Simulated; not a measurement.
GaN:
```
GaN
1.0
    0.00000     2.10976     2.10976
    2.10976     0.00000     2.10976
    2.10976     2.10976     0.00000
Ga N
1 1
Direct
  0.00000   0.00000   0.00000
  0.50000   0.50000   0.50000
```

Relaxed with PBEsol.

**Question.** Give the optical modes at the zone centre with their infrared activity from DFPT, DFT-PBEsol with PAW potentials.

**Answer.** Transverse frequencies, without the LO–TO term; a row sums one degenerate level.

| ω (cm⁻¹) | degeneracy | IR ((D/Å)²/amu) | activity | symmetry |
|---|---|---|---|---|
| 247 | 3 | 75.87 | IR | T1u |

**Question.** How high does the top mode go among those that the LO–TO term moves?

**Answer.** 641 cm⁻¹ for q along x.

Space group Fm-3m (rock salt). This is a known high-pressure phase of the composition, computed here at zero pressure and temperature. The PBEsol relaxation kept the symmetry of its start; phonons on a q-mesh show no instability.

Potentials: the later of the program's two PAW sets.
